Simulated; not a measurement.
The relaxed structure here is a generated cell of Cu2Te: the first start was made by a random draw of sites in a space group, and the end was not matched to a known phase here, so it may be hypothetical.

The end point of a relaxation of Cu2Te. Level of theory: r2SCAN (plane waves to 500 eV, PAW, scalar-relativistic).

```
CELL_PARAMETERS angstrom
      2.01061    -4.26257     0.00000
      2.01061     4.26257     0.00000
      0.00000     0.00000     8.51098
ATOMIC_POSITIONS crystal
  Cu 0.50000 0.00000 0.90258
  Cu 0.00000 0.50000 0.09742
  Cu 0.00000 0.00000 0.00000
  Cu 0.50000 0.50000 0.50000
  Te 0.50000 0.50000 0.21492
  Te 0.50000 0.50000 0.78508
```

Task: Determine the symmetry and give the standard cell with its independent sites.

Result: Space group C222 (No. 21); a = 4.021 Å, b = 8.525 Å, c = 8.511 Å, α = 90.00°, β = 90.00°, γ = 90.00°

```csv
atom,site,symmetry,x,y,z
Cu,4k,..2,0.2500,0.2500,0.0974
Cu,2a,222,0.0000,0.0000,0.0000
Cu,2c,222,0.0000,0.5000,0.5000
Te,4j,..2,0.0000,0.5000,0.2149
```

Task: Give the shortest distances between elements (the closest pairs, up to four, under 3.6 Å).

Result: Cu–Te 2.43 Å; Cu–Cu 2.50 Å.

| Quantity | Result |
|---|---|
| Volume per atom | 24.31 Å³ |
| Band gap | no gap (metallic) |
| Density of states at the Fermi level | about 0.29 states/eV/atom (0.05 eV Fermi–Dirac broadening, 13×13×6 k-mesh) |

No spin polarisation in the result.

The run could not lose the symmetry of its start, so the end can be a saddle point.
